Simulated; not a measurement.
AgW:
```yaml
crystal:
  lattice:
    - [3.17622, 0.00000, 0.00000]
    - [0.00000, 3.17622, 0.00000]
    - [0.00000, 0.00000, 3.17622]
  atoms:
    - { symbol: Ag, position: [0.00000, 0.00000, 0.00000] }
    - { symbol: W, position: [0.50000, 0.50000, 0.50000] }
```

Relaxed with PBEsol. Special points in fractions of this cell's reciprocal vectors: Γ (0.000, 0.000, 0.000); X (0.000, 0.500, 0.000); M (0.500, 0.500, 0.000); R (0.500, 0.500, 0.500).

List the band energies nearest the Fermi level at these points for plane-wave PAW PBEsol.

In eV from the Fermi level; about four levels below and three above (degenerate sets whole), none deeper than 8.9 eV; points with the same levels are listed once.

| k | below | above |
|---|---|---|
| Γ | -5.05 -5.05 -5.05 -0.80 -0.80 | 2.46 2.46 2.46 |
| X | -2.23 -2.13 -0.43 -0.43 | 1.74 3.60 13.36 |
| M | -5.90 -5.90 -4.01 -2.57 -0.21 | 0.03 0.03 2.02 2.02 |
| R | -3.97 -3.97 -3.28 -3.28 -3.28 | 3.40 3.40 4.97 |

Space group Pm-3m (CsCl type). The start of the workflow was typed in or built on a structure type; neither database checked (COD, Materials Project) lists it. Its standing as an ambient phase is unchecked. The cell was relaxed with PBEsol under the symmetry of its start. At this level the phase is mechanically unstable. No spin polarisation was allowed. Its formation energy is positive at this level, so the cell may be metastable or incomplete. Scalar-relativistic: spin–orbit coupling is off unless named, which matters more the heavier the elements.

Potentials: the earlier of the program's two PAW sets. The files were generated under PBE; for other functionals the program regenerates the frozen cores, and for LDA and PBEsol the local potential too.
